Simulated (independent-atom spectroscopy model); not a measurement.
## Ion backscattering of LaFeSi

Material: LaFeSi, density 5.909 g/cm³ (from a DFT-relaxed cell). Calculated for a thin film: kinematic factor at the mean atomic weight, Rutherford cross section in the laboratory frame with L'Ecuyer screening, area = atoms × cross section. Energy loss, isotope splitting and nuclear resonances are left out, resolution is ideal, and atoms about as light as the ion give no peak.

Conditions: 2.3 MeV ⁴He ions, scattering angle 120°.

| energy (keV) | assignment | relative intensity | kinematic factor | cross section (b/sr) |
| --- | --- | --- | --- | --- |
| 1495 | Si | 5.9 | 0.6500 | 0.333 |
| 1854 | Fe | 20.8 | 0.8062 | 1.17 |
| 2109 | La | 100.0 | 0.9172 | 5.60 |

Question: How do the shares of the listed intensity compare with the atomic fractions?

Answer: La: 78.9 % of the intensity, 33.3 % of the atoms; Fe: 16.4 % of the intensity, 33.3 % of the atoms; Si: 4.7 % of the intensity, 33.3 % of the atoms. The Rutherford cross section grows roughly as Z².
